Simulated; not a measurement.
Si2N2O:
```
Si2N2O
1.0
    4.46074    -2.75861     0.00000
    4.46074     2.75861     0.00000
    0.00000     0.00000     4.86510
Si N O
4 4 2
Direct
  0.02568   0.32750   0.27109
  0.97432   0.67250   0.77109
  0.67250   0.97432   0.27109
  0.32750   0.02568   0.77109
  0.09410   0.34219   0.61626
  0.90590   0.65781   0.11626
  0.65781   0.90590   0.61626
  0.34219   0.09410   0.11626
  0.78774   0.21226   0.21804
  0.21226   0.78774   0.71804
```

Relaxed with PBEsol. Special points in fractions of this cell's reciprocal vectors: Γ (0.000, 0.000, 0.000); Y (0.500, 0.500, 0.000); F0 (0.346, 0.654, 0.000); Δ0 (-0.346, 0.346, 0.000); Z (0.000, 0.000, 0.500); B0 (-0.346, 0.346, 0.500); G0 (0.346, 0.654, 0.500); T (0.500, 0.500, 0.500); S (0.000, 0.500, 0.000); R (0.000, 0.500, 0.500).

### Question
List the band energies nearest the valence-band maximum at these points for the unnamed program at the PBEsol level (PAW).

### Answer
In eV from the valence-band maximum; about four levels below and three above (degenerate sets whole), none deeper than 8.9 eV; points with the same levels are listed once.

```csv
k,below,above
Γ,-1.69 -1.05 -0.86 0.00,4.94 6.34 6.40
Y,-2.20 -0.98 -0.47 -0.24,6.25 6.56 6.96
F0,-2.10 -1.08 -0.70 -0.53,6.45 6.79 7.12
Z,-1.44 -1.44 -0.23 -0.23,5.72 5.72 6.29 6.29
B0,-1.31 -1.31 -1.02 -1.02,6.52 6.52 6.97 6.97
T,-1.59 -1.59 -0.63 -0.63,5.97 5.97 6.90 6.90
S,-1.83 -1.29 -0.72 -0.41,6.76 6.77 6.91
R,-1.47 -1.47 -0.68 -0.68,6.75 6.75 6.88 6.88
```

Space group Cmc2_1. The workflow started from a Materials Project entry (that database holds measured and hypothetical structures alike); the Crystallography Open Database files this formula in space group No. 36, but the cells were not matched. Whether it is the stable phase at ambient conditions was not checked. Symmetry was held in the PBEsol relaxation; whether a distortion lowers the energy is not shown.

Potentials: the earlier of the program's two PAW sets. The files were generated under PBE; for other functionals the program regenerates the frozen cores, and for LDA and PBEsol the local potential too.
